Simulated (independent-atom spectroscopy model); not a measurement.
X-ray reflectivity of LiF / Hf / NbN / Si

Model calculation of the specular X-ray reflectivity by Parratt recursion with Névot-Croce roughness and Henke factors; no beam divergence or background; θ is the grazing angle of incidence, not 2θ. Photon energy 10000 eV; layers from the top.

| layer | density (g/cm³) | thickness (nm) | roughness of its top (nm) |
| --- | --- | --- | --- |
| LiF | 2.48 | 8.41 | 0.88 |
| Hf | 13.04 | 2.94 | 0.83 |
| NbN | 8.13 | 10.7 | 0.8 |
| Si | 2.33 | substrate | 0.74 |

(θ (°), log₁₀ R): (0.090, -0.01), (0.130, -0.01), (0.170, -0.02), (0.210, -0.05), (0.250, -0.11), (0.290, -0.26), (0.330, -0.56), (0.370, -1.20), (0.410, -1.94), (0.450, -1.32), (0.490, -1.32), (0.530, -1.67), (0.570, -2.37), (0.610, -2.70), (0.650, -2.46), (0.690, -2.40), (0.730, -2.45), (0.770, -2.66), (0.810, -3.11), (0.850, -3.58), (0.890, -3.30), (0.930, -3.19), (0.970, -3.36), (1.010, -3.75), (1.050, -4.36), (1.090, -5.50), (1.130, -5.27), (1.170, -4.53), (1.210, -4.36), (1.250, -4.53), (1.290, -5.12), (1.330, -7.28), (1.370, -5.39), (1.410, -5.17), (1.450, -5.31), (1.490, -5.63), (1.530, -6.13), (1.570, -7.17), (1.610, -6.64), (1.650, -6.05), (1.690, -5.92), (1.730, -6.06), (1.770, -6.49), (1.810, -7.46), (1.850, -8.04), (1.890, -7.22), (1.930, -7.04), (1.970, -7.06), (2.010, -7.24), (2.050, -7.64)

The reflectivity stays below one half from 0.33° on. Away from its ends the grid shows 7 minima deeper than 0.02 in log₁₀ R, and log₁₀ R is -7.6 at 2.05°.
